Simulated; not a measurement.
In PBE in a plane-wave PAW code, TaSe$_{2}$ in the trigonal phase (R-3m; Se on 6c, Ta on 3a) relaxes to a = 3.495 Å, c = 21.043 Å. Se has 3 nearest neighbours from 2.61 Å (trigonal pyramidal); Ta has 6 nearest neighbours from 2.61 Å (octahedral). Against the elements it lies at -0.80 eV/atom, with no fitted shifts.

Electronic character: metallic (no gap).

The workflow started from an entry of the Crystallography Open Database (COD), which files this formula under 5 space groups. Its standing as an ambient phase is unchecked. The cell was relaxed with PBE under the symmetry of its start; whether a distortion lowers the energy is not shown. No spin polarisation was allowed. A crystal of weakly bound layers computed without a dispersion correction: the cell and the soft elastic constants depend strongly on that. With an odd number of electrons in the cell and no spin polarisation, the count alone makes it a metal. The references are the lowest solids computed at this level, not always the standard phases. Spin–orbit coupling is left out wherever it is not named.

Potentials: the later of the program's two PAW sets.
